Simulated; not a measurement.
N:
```cif
data_N4
_chemical_formula_sum 'N4'
_space_group_name_H-M_alt 'P63/mmc'
_space_group_IT_number 194
_space_group_name_Hall '-P 6c 2c'
_cell_length_a 3.79550
_cell_length_b 3.79550
_cell_length_c 7.50291
_cell_angle_alpha 90.000
_cell_angle_beta 90.000
_cell_angle_gamma 120.000
loop_
_atom_site_label
_atom_site_type_symbol
_atom_site_symmetry_multiplicity
_atom_site_Wyckoff_symbol
_atom_site_fract_x
_atom_site_fract_y
_atom_site_fract_z
_atom_site_occupancy
N1 N 4 f 0.33333 0.66667 0.17655 1
```

Relaxed at zero pressure with the unnamed program at the PBE+D3(BJ) level (PAW).

Q: The volume is lowered by 9 % and shape and atoms relax at that volume. What pressure results, and how do the axes share the change?

A: 0.3 GPa; a -3.7 %, b -3.7 %, c -2.0 %; the energy rises by 2 meV/atom.

Q: The gap sampled on the k-mesh is 7.12 eV before. And after?

A: 6.95 eV.

Q: Give the new structure.

A: 
Space group P6₃/mmc (No. 194); a = b = 3.657 Å, c = 7.355 Å, α = β = 90.00°, γ = 120.00°

| atom | site | symmetry | x | y | z |
|---|---|---|---|---|---|
| N | 4f | 3m. | 0.3333 | 0.6667 | 0.1751 |

The phase is kept; no other phase was compared at this pressure.

Space group P6_3/mmc. The first step of the workflow began from a Materials Project structure, measured or hypothetical; the Crystallography Open Database copy checked does not list it. It is not the usual solid phase (space group No. 205). The PBE+D3(BJ) relaxation kept the symmetry of its start. At this level the phase is mechanically unstable. The substance is a gas or liquid at ambient conditions.

Potentials: the later of the program's two PAW sets.
